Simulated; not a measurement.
# Is this Sn3Te2Se stable against decomposition?

Method: DFT PBE, scalar-relativistic, plane waves, PAW. Settings: cutoff 420 eV, Γ-centred meshes spaced at most about 0.3 Å⁻¹, and about 0.25 Å⁻¹ or finer for metals (2π included), Gaussian smearing. No spin polarisation.

Energies over the elements count from the elements' standard structures at the same level, with no fitted energy shifts. The references include grey tin.

Temperature and zero-point effects are left out. No dispersion correction is applied, so the spacing and binding between layers, chains or molecules are poorly described (SnSe Pnma). These runs have no spin–orbit coupling, which can matter for Te. The reference forms of Se and Te are held partly by dispersion forces, which this level lacks.

The competitors are the elements and 10 reference phases of this chemical system (from databases or known types, among them Sn3Se, Sn3Te, Sn3Te2Se, SnSe, SnSe2, SnTe, SnTe3, Te3Se), relaxed at the same level; other known phases may be missing.

The candidate was reached from: NaSn2Pd3 type (P6mm).

```cif
data_structure
_symmetry_space_group_name_H-M 'P 1'
_symmetry_Int_Tables_number 1
_cell_length_a 6.7823
_cell_length_b 6.7823
_cell_length_c 5.1325
_cell_angle_alpha 90.000
_cell_angle_beta 90.000
_cell_angle_gamma 120.000
_cell_volume 204.47
loop_
_atom_site_label
_atom_site_type_symbol
_atom_site_fract_x
_atom_site_fract_y
_atom_site_fract_z
_atom_site_occupancy
Sn1 Sn 0.00000 0.50000 0.99678 1
Sn2 Sn 0.50000 0.00000 0.99678 1
Sn3 Sn 0.50000 0.50000 0.99678 1
Te1 Te 0.66667 0.33333 0.56162 1
Te2 Te 0.33333 0.66667 0.56162 1
Se1 Se 0.00000 0.00000 0.05642 1
```

Q: Into what would it decompose?

A: Its formation energy is 0.019 eV/atom. The lowest competing mixture at this composition is this:

| phase | space group | source | share of atoms | ΔE_f (eV/atom) |
| --- | --- | --- | --- | --- |
| SnSe | Pnma (No. 62) | COD | 0.3333 | -0.439 |
| SnTe | Fm-3m (No. 225) | Materials Project | 0.6667 | -0.288 |

The mixture lies at -0.338 eV/atom, and the candidate lies 0.36 eV/atom above it. The candidate matches no cell in the subsets of the Crystallography Open Database and the Materials Project at hand. The margin is far too high for a likely synthesis.
